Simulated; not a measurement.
Pd:
```xyz
2
Lattice="0.0000 2.8420 2.8420 2.8420 0.0000 2.8420 2.8420 2.8420 0.0000" Properties=species:S:1:pos:R:3 pbc="T T T"
Pd     0.0000     0.0000     0.0000
Pd     1.4210     1.4210     1.4210
```

This is the PBEsol-relaxed structure.

Problem. All from DFT-PBEsol with PAW potentials, unless another level is named. Give the bulk modulus (Birch–Murnaghan fit).

Solution. 83.9 GPa.

Problem. Predict the highest zone-centre frequency.

Solution. 210 cm⁻¹.

Space group Fd-3m (diamond). The start of the workflow was typed in or built on a structure type; neither database checked (COD, Materials Project) lists it. It is not the phase usual at ambient conditions (space group No. 225). Symmetry was held in the PBEsol relaxation. At this level the phase is mechanically unstable. The run is not spin-polarised. As this level gives no gap, phonon frequencies hold no LO–TO term and depend on the k-mesh and smearing (Fermi–Dirac, 0.1 eV here).

Potentials: the earlier of the program's two PAW sets. The files were generated under PBE; for other functionals the program regenerates the frozen cores, and for LDA and PBEsol the local potential too.
